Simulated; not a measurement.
# Ba3Na: how the k-point mesh moves the results

Level of theory: DFT PBE, scalar-relativistic, plane waves, PAW.

```
CELL_PARAMETERS angstrom
6.23259 0.00000 0.00000
0.00000 6.23259 0.00000
0.00000 0.00000 6.23259
ATOMIC_POSITIONS crystal
Na 0.00000 0.00000 0.00000
Ba 0.00000 0.50000 0.50000
Ba 0.50000 0.00000 0.50000
Ba 0.50000 0.50000 0.00000
```

| Property | Result |
| --- | --- |
| plane-wave cutoff | 420 eV |
| occupation rule | Gaussian smearing, 0.1 eV |
| spin treatment | unpolarised |

The atoms stay fixed while the k-point mesh is varied. ΔE is the energy extrapolated to zero smearing, less that of the reference run (12×12×12). The cell isn't necessarily relaxed at this level. The meshes are Γ-centred. Spin–orbit coupling is left out. Pressure is positive in compression.

```
    mesh  ΔE (meV/atom) P (GPa) irreducible points
   1×1×1           -543    -3.96                   1
   2×2×2          -72.7     0.08                   4
   4×4×4           6.00    -0.16                  10
   6×6×6          -0.38    -0.22                  20
   8×8×8          -0.14    -0.18                  35
10×10×10           0.31    -0.19                  56
12×12×12           0.00    -0.19                  84
```

Run times: 7 timed runs behind this (PBE single point; inputs of 4 atoms) needed 0.84 to 21 s of wall time each (median 4.7 s), on 2 threads (processor not recorded). The program was a development build.
